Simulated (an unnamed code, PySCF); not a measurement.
**G0W0@PBE gap against PBE gap: a fit and a prediction**

The table holds PBE gap and G0W0@PBE gap of 12 crystals, one entry left out.

Computed with the unnamed code, a plane-wave PAW program and PySCF. the PBE gap: PBE, on the measured cell; the G0W0@PBE gap: G0W0@PBE, on the measured cell. Values from PySCF stand in the rows of KCl, NaCl, LiCl, 3C-SiC.

Spin–orbit coupling is left out unless named; in separate runs it moves the gap by CsCl −0.06 eV (r²SCAN), CsI −0.23 eV (r²SCAN), KBr −0.16 eV (r²SCAN), CsBr −0.17 eV (r²SCAN); it moves the gap of SrCl2 by under 0.05 eV; no shift is given for Se.

| crystal | PBE gap (eV) | G0W0@PBE gap (eV) |
|---|---|---|
| CsCl (CsCl type) | 5.28 | 7.86 |
| CsI (CsCl type) | 3.89 | 5.87 |
| MgS (rock salt) | 2.79 | 4.38 |
| Se (trigonal Se type) | 1.02 | 1.69 |
| hexagonal BN | 4.24 | 6.04 |
| KCl (rock salt) | 5.18 | 7.90 |
| NaCl (rock salt) | 5.12 | 8.09 |
| KBr (rock salt) | 4.44 | 7.12 |
| SrCl2 (fluorite) | 5.35 | [?] |
| LiCl (rock salt) | 6.27 | 8.98 |
| 3C-SiC | 1.34 | 2.41 |
| CsBr (CsCl type) | 4.50 | 6.92 |

Task: Use the 11 complete rows to fit a straight line of G0W0@PBE gap on PBE gap, then estimate G0W0@PBE gap for SrCl2.

Result: Means: x̄ = 4.006, ȳ = 6.115. Sums of products about the means: Sxx = 27.37, Sxy = 39.05. Slope k = 39.05/27.37 = 1.43; intercept c = 6.115 − (1.43) × 4.006 = 0.386; r² = 0.99. For SrCl2, x = 5.35, so y = 0.386 + (1.43) × 5.35 = 8.036, or 8.04 eV.

Against the calculation: The calculation gives 7.71 eV, 4 % below the estimate. The fitted rows scatter by 0.27 eV (standard error of the fit), so this miss is up to twice the scatter; the row farthest from the line is hexagonal BN. The usual reason for the trend: both levels see the same bonding; the dearer one adds an opening that grows slowly with the gap. The line is a summary of these rows, no law.

Where several phases of a formula are at hand, those over 0.1 eV/atom above the lowest were not drawn (by r²SCAN where it compared them, else by the largest value; a layered or molecular lowest phase counts only with a dispersion term); other phases could lie lower still. Crystals of Pb, Bi, Tl or Hg, those whose gap spin–orbit coupling moves by over 0.3 eV, and those of Te, I or Sb with no such test at hand were not drawn. The rows are a sample with a lean to familiar crystals, kept because the fitted rows follow a line with r² over 0.75 in the expected sense, which many samples do not; the withheld row is never an end of the range. Limits of the draw: first gap over 0.2 eV; no magnets, V to Ni, Ru, Rh, Os or Ir; no unfamiliar magnets, and cubic perovskites only if shown or known to be stable. As a rule kept out of such tables: 4f compounds, open-shell compounds run without a Hubbard term, cells found unstable in the tests at hand, cells close to a higher symmetry, and runs set to a pressure or over 12 % in volume from the crystal's fullest run.
